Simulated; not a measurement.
# Property card for two-dimensional Ti₂CFH

Ti2CFH:
```yaml
crystal:
  lattice:
    - [3.02372, 0.00000, 0.00000]
    - [-1.51186, 2.61862, 0.00000]
    - [0.00000, 0.00000, 35.00000]
  atoms:
    - { symbol: H, position: [0.00000, 0.00000, 0.43582] }
    - { symbol: Ti, position: [0.33333, 0.66667, 0.46341] }
    - { symbol: C, position: [0.66667, 0.33333, 0.49676] }
    - { symbol: Ti, position: [0.00000, 0.00000, 0.52897] }
    - { symbol: F, position: [0.33333, 0.66667, 0.56418] }
```
The layer is periodic in x and y and isolated along z.

Method: r²SCAN+D4 (plane waves, PAW). Lattice and atoms are relaxed at this level; other levels are named.

### Structure

```json
{
  "In-plane lattice": "a = 3.024 Å",
  "distance_between_the_outermost_nuclei": "4.49 Å"
}
```

### Electronic structure

```json
{
 "electronic_character": "metallic",
 "work_function": "4.41 from the upper, 4.07 eV from the lower vacuum level",
 "step_of_the_vacuum_level_across_the_layer": "0.34 eV"
}
```

### Charges

```json
{
 "bader_charges": "H -0.67, Ti +1.65 to +1.81, C -2.00, F -0.78 e"
}
```

Space group P3m1 (Janus MXene-type). The layer was typed in or built on a layer type; whether it exists free-standing was not checked. Symmetry was held in the r²SCAN+D4 relaxation; its stability against distortions is not shown here. The run is not spin-polarised. Without spin polarisation and U, an open-shell compound can come out a false metal.

Potentials: the later of the program's two PAW sets.
